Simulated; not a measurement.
Crystals of one structure type (Cu3Au type) and one family of elements, relaxed and computed with LDA (plane waves, PAW).

```tsv
crystal	V (Å³/atom)	B₀ by P(V) fit (GPa)
TiRh3	13.40	?
HfRh3	14.43	264
ZrRh3	14.56	254
ZrIr3	14.95	312
```

Q: Fit a straight line to ln B₀ against ln V and predict the withheld value.

A: Least squares on the 3 shown rows: ln B₀ = 5.41 × ln V + (-8.902), with a scatter of 4 %. For TiRh3 this gives 170. The run itself gave 278, far outside the scatter. The fault lies in the line, not in TiRh3: its upward slope comes from ZrIr3, the only Ir compound, which is stiffer despite its larger volume. Among the three Rh compounds B₀ falls as the volume grows. Three rows over a narrow range of volumes, with Rh and Ir mixed, can't carry such an extrapolation.

Standing as an ambient phase not checked: TiRh3, Cu3Au type; HfRh3, Cu3Au type; ZrRh3, Cu3Au type; ZrIr3, Cu3Au type. All cells were relaxed under the symmetry of their starts (and spin orders); stability against distortions was not tested throughout. Rows with no word on spin ran without spin polarisation. Spin–orbit coupling is left out wherever it is not named.

Potentials: the later of the program's two PAW sets.
